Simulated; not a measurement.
Task: Each is relaxed and computed with LDA in a plane-wave PAW code. Which is the only metal?
A) CaZn2Sb2, P-3m1 (Ca on 1a, Zn on 2d, Sb on 2d)
B) MgZn2O3, P-3m1 (Mg on 1a, Zn on 2d, O on 2d, O on 1b)
C) CaTiO3, cubic perovskite
D) Mg2ZnO3, P-3m1 (Mg on 2d, Zn on 1a, O on 2d, O on 1b)

Result: A, CaZn2Sb2, P-3m1 (Ca on 1a, Zn on 2d, Sb on 2d). CaZn2Sb2: metal in LDA, which closes the small gap of this Zintl phase (in experiment a narrow-gap semiconductor); Mg2ZnO3: gap 3.37 eV (indirect); MgZn2O3: gap 2.14 eV (direct); CaTiO3: gap 1.88 eV (indirect). Standing as an ambient phase not checked: CaZn2Sb2, P-3m1 (Ca on 1a, Zn on 2d, Sb on 2d); Mg2ZnO3, P-3m1 (Mg on 2d, Zn on 1a, O on 2d, O on 1b); MgZn2O3, P-3m1 (Mg on 1a, Zn on 2d, O on 2d, O on 1b); CaTiO3, cubic perovskite. Perhaps ordered models of mixed-site phases: Mg2ZnO3, P-3m1 (Mg on 2d, Zn on 1a, O on 2d, O on 1b); MgZn2O3, P-3m1 (Mg on 1a, Zn on 2d, O on 2d, O on 1b). Unstable at this level: CaTiO3, cubic perovskite. All cells were relaxed under the symmetry of their starts (and spin orders); stability against distortions was not tested throughout. Rows with no word on spin ran without spin polarisation. Spin–orbit coupling is left out wherever it is not named.

Potentials: the later of the program's two PAW sets.
